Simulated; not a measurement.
**Is this Co₄Ge stable against decomposition?**

All numbers below come from DFT PBE, scalar-relativistic, plane waves, PAW. All cells share a 420 eV cutoff and Γ-centred k meshes spaced at most about 0.3 Å⁻¹ (about 0.25 or finer for metals, 2π included). Spin is collinear in cells that carry moments; the others ran without spin or lost their moments.

The zero of energy is the elements' standard structures at the same level; no fitted shifts are applied.

Temperature and zero-point effects are left out. Another magnetic order may lie lower.

The competitors are the elements and 5 reference phases of this chemical system (from databases or known types: Co2Ge, Co3Ge2, Co4Ge, CoGe, CoGe2), relaxed at the same level; other known phases may be missing.

The candidate was reached from: random cell.

```cif
data_structure
_symmetry_space_group_name_H-M 'P 1'
_symmetry_Int_Tables_number 1
_cell_length_a 4.6749
_cell_length_b 4.6749
_cell_length_c 4.6749
_cell_angle_alpha 60.000
_cell_angle_beta 60.000
_cell_angle_gamma 60.000
_cell_volume 72.25
loop_
_atom_site_label
_atom_site_type_symbol
_atom_site_fract_x
_atom_site_fract_y
_atom_site_fract_z
_atom_site_occupancy
Ge1 Ge 0.00000 0.00000 0.00000 1
Co1 Co 0.12506 0.62498 0.62498 1
Co2 Co 0.62498 0.12506 0.62498 1
Co3 Co 0.62498 0.62498 0.12506 1
Co4 Co 0.62498 0.62498 0.62498 1
```

The lowest competing mixture at this composition:

```tsv
phase	space group	source	share of atoms	ΔE_f (eV/atom)
Co	-	element	0.6000	-0.0005
CoGe	C2/m (No. 12)	Materials Project	0.4000	-0.205
```

The lowest database cell of Co (-0.0005) lies slightly below the reference, hence the non-zero entry.

Task: What are the hull's energy here, the candidate's formation energy and its margin?

Result: The hull lies at -0.082 eV/atom, the weighted sum of the last column. The candidate has 0.484 eV/atom, which is 0.57 eV/atom above it. The candidate matches no cell in the subsets of the Crystallography Open Database and the Materials Project at hand. The margin is far too high for a likely synthesis. It carries parallel moments up to 1.6 μB.
